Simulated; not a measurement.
Si3N4, first-principles data

Si$_{3}$N$_{4}$:
Space group Fd-3m, origin choice 1 (No. 227); a = b = c = 7.743 Å, α = β = γ = 90.00°

```csv
atom,site,symmetry,x,y,z
Si,16c,.-3m,0.1250,0.1250,0.1250
Si,8b,-43m,0.5000,0.5000,0.5000
N,32e,.3m,0.3675,0.3675,0.3675
```
(The calculation used a cell of 14 atoms; values per cell refer to that cell.)

Space group Fd-3m (No. 227); conventional cell a = 7.743 Å, b = 7.743 Å, c = 7.743 Å, α = 90.00°, β = 90.00°, γ = 90.00°.

Method: PBEsol (plane waves, PAW). Geometry: relaxed at this level of theory. Other levels are named where they apply.

### Cell and energy

```yaml
volume_per_atom: 8.29 Å³
density: 4.01 g/cm³
Formation energy from the elements (no fitted shifts): -1133 meV/atom
```

### Electronic structure

```yaml
band_gap: 3.29 eV (indirect)
valence_band_maximum: on the K–Γ line, 56 % of the way from K
conduction_band_minimum: at Γ
smallest_direct_gap_on_the_standard_path: 3.32 eV
Electron effective mass, band 1 of 3 at the edge: 0.59 along [100], 0.47 along [110], 0.44 along [111] (mₑ)
Electron effective mass, band 2 of 3 at the edge: 0.33 along [100], 0.38 along [110], 0.36 along [111] (mₑ)
Electron effective mass, band 3 of 3 at the edge: 0.33 along [100], 0.33 along [110], 0.36 along [111] (mₑ)
hole_effective_mass: 0.35, 1.1, 5.6 mₑ (principal values)
HSE06 gap on the PBEsol cell: 4.73 eV
```

### Mechanics

```yaml
Bulk modulus (Birch–Murnaghan fit): 308 GPa
Pressure derivative B′: 4.1
Elastic constants (relaxed ions, GPa): C11 = 536, C12 = 195, C44 = 332
mechanical_stability: stable (all eigenvalues of C positive)
hill_bulk_and_shear_moduli: 308 and 254 GPa
Young's modulus: 597 GPa
Poisson's ratio: 0.18
debye_temperature_from_the_elastic_constants: 1290 K
```

### Dielectric response

```yaml
Electronic dielectric constant ε∞ (DFPT): 5.31
Static dielectric constant ε0 (ions relaxed, cell fixed): 12.6
Born charges (a third of the trace): Si +3.60 to +3.67, N -2.73 e
```

### Phonons

```yaml
Highest zone-centre frequency (without LO–TO term): 954 cm^-1
zone_centre_stability: no imaginary mode at Γ
dynamical_stability_on_the_path: stable (no imaginary branch)
zero_point_energy: 110.6 meV/atom
Vibrational entropy at 300 K: 7.7 J/(K·mol of atoms)
```

The cell was relaxed with PBEsol under the symmetry of its start. The references are the lowest solids computed at this level, not always the standard phases (solids in place of the gases).

Potentials: the earlier of the program's two PAW sets. The files were generated under PBE; for other functionals the program regenerates the frozen cores, and for LDA and PBEsol the local potential too.
